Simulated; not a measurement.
Ir (fcc (Cu type)), relaxed and computed with several functionals (plane waves, PAW).

| functional | a (Å) | B₀ by P(V) fit (GPa) |
|---|---|---|
| PBEsol | 3.830 | 387 |
| LDA | 3.811 | 405 |
| PBE | ___ | ___ |
| r²SCAN | 3.845 | 378 |

Fill in the missing entries.


- PBE, a (Å): 3.870
- PBE, B₀ by P(V) fit (GPa): 348

All cells were relaxed under the symmetry of their starts (and spin orders); stability against distortions was not tested throughout. Rows with no word on spin ran without spin polarisation. Scalar-relativistic: spin–orbit coupling is off unless named, which matters more the heavier the elements.

Potentials: the earlier of the program's two PAW sets. The files were generated under PBE; for other functionals the program regenerates the frozen cores, and for LDA and PBEsol the local potential too.

The program is a plane-wave DFT code.
